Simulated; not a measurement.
Rb₂PdC₂, a database entry at a rescaled volume

```yaml
crystal:
  lattice:
    - [2.65453, 4.59779, 0.00000]
    - [-2.65453, 4.59779, 0.00000]
    - [0.00000, 0.00000, 5.24040]
  atoms:
    - { symbol: C, position: [0.00000, 0.00000, 0.38090] }
    - { symbol: C, position: [0.00000, 0.00000, 0.61910] }
    - { symbol: Rb, position: [0.33330, 0.33340, 0.27750] }
    - { symbol: Rb, position: [0.66670, 0.66660, 0.72250] }
    - { symbol: Pd, position: [0.00000, 0.00000, 0.00000] }
```

Single point with PBE, no spin polarisation. Cutoff 420 eV, PAW datasets, 6×6×5 Γ-centred k mesh, fermi-dirac filling (width 0.1 eV).

Formation energy: 0.04 eV an atom against the elements' usual phases (free molecules for gases, crystals otherwise, with no correction for O₂ or N₂), too near zero to call. Relaxing would lower it.
Stress: The pressure is 2.6 GPa (compression positive), so with the atoms held at these fractions the cell would first expand; the forces are large, so a full relaxation may end otherwise. The principal stresses 1.6, 1.6, 4.5 GPa differ, so its shape would change too.
Electronic structure: The gap is 1.64 eV, direct at the points sampled.
Forces: The largest is on C1 (and as large on other atoms): 1.42 eV/Å, components (0.00, 0.00, -1.42). It makes 180° with the line to a nearest neighbour, C2 at 1.25 Å, pointing away from it.

Origin: a database entry at a rescaled volume. Caveats: the mesh misses a band edge that the path finds.

Run time: the run behind this (5 atoms in its input) took 79 s on one thread (processor not recorded). The program was a development build.
